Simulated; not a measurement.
BaTiO₃ in space group P6_3/mmc (No. 194; Pearson symbol hP30), the unnamed program at the PBEsol level (PAW). The conduction-band minimum lies at Γ, with 1 equivalent valley. Second derivatives d²E/dk² of the lowest band at one valley (eV·Å²), along Cartesian directions:

| direction | d²E/dk² |
|---|---|
| [100] | 12.56 |
| [010] | 12.56 |
| [001] | 10.58 |
| [110] | 12.56 |
| [101] | 11.56 |
| [011] | 11.56 |

Q: Find the principal effective masses, the density-of-states mass and the conductivity mass.

A: Off-diagonal terms follow from H_xy = H[110] − (H_xx + H_yy)/2, and m*/mₑ = 7.620 eV·Å² over each eigenvalue: 0.61, 0.61, 0.72. One valley's DOS mass (m₁m₂m₃)^(1/3) = 0.64, conductivity mass 3/(Σ 1/mᵢ) = 0.64 mₑ.

Q: What effective density of states Nc follows at 300 K for parabolic valleys?

A: Nc = 2.509e19 × 1 × (0.64)^(3/2) ≈ 1.3e19 cm⁻³.

The first step of the workflow began from a Materials Project structure, measured or hypothetical; the Crystallography Open Database files this formula in space group No. 194, but the cells were not matched. It is not the phase usual at ambient conditions (space group No. 99). The PBEsol relaxation kept the symmetry of its start; its stability against distortions is not shown here. No spin polarisation was allowed. Scalar-relativistic: spin–orbit coupling is off unless named, which matters more the heavier the elements.

Potentials: the later of the program's two PAW sets.

Edges and masses are those of Kohn–Sham bands, whose gap is no quasiparticle gap.
